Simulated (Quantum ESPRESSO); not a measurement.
## CsBe₂BO₃F₂: field gradients at the nuclei

```yaml
crystal:
  lattice:
    - [2.24127, 1.29399, 7.37185]
    - [-2.24127, 1.29399, 7.37185]
    - [0.00000, -2.58799, 7.37185]
  atoms:
    - { symbol: Cs, position: [0.00000, 0.00000, 0.00000] }
    - { symbol: Be, position: [0.80807, 0.80807, 0.80807] }
    - { symbol: Be, position: [0.19193, 0.19193, 0.19193] }
    - { symbol: B, position: [0.50000, 0.50000, 0.50000] }
    - { symbol: O, position: [0.19133, 0.80867, 0.50000] }
    - { symbol: O, position: [0.50000, 0.19133, 0.80867] }
    - { symbol: O, position: [0.80867, 0.50000, 0.19133] }
    - { symbol: F, position: [0.73762, 0.73762, 0.73762] }
    - { symbol: F, position: [0.26238, 0.26238, 0.26238] }
```
The geometry is a computed Materials Project entry, not a measured one. It is CsBe2BO3F2 in R32; whether this form has been observed was not checked. Stability against distortions was not tested. Forces on the atoms reach 0.12 eV/Å at this level.

Computed: field gradients by PBE PAW (JTH datasets; density from pw.x of a modified build of Quantum ESPRESSO, gradients reconstructed from it by a script), 22.5 Ha, k-mesh 6×6×6 through Γ.

```csv
site,site symmetry,Vzz (a.u.),η_Q,∣C_Q∣ (MHz)
Cs (atom 1),32,under 0.02,–,under 0.016 (¹³³Cs)
"Be (atoms 2, 3)",3,under 0.02,–,under 0.25 (⁹Be)
B (atom 4),32,0.317,0.00,3.03 (¹¹B)
"O (atoms 5, 6, 7)",2,0.624,0.65,3.75 (¹⁷O)
"F (atoms 8, 9)",3,0.622,0.00,–
```

Quadrupole moments taken as inputs (sizes, barn, from the tables of PySCF and pymatgen): ¹³³Cs 0.00343, ⁹Be 0.0529, ¹¹B 0.0406, ¹⁷O 0.0256.

Principal values are ordered |Vxx| ≤ |Vyy| ≤ |Vzz|, η = (Vxx − Vyy)/Vzz, and C_Q = eQVzz/h is given by its size. Cores are frozen. Against all-electron runs on small test molecules, this scheme's |Vzz| missed by +19 % on B, −2 to +6 % on O, −6 to +4 % (−29 % in KF) on F. The structure is static (0 K, no zero-point motion).
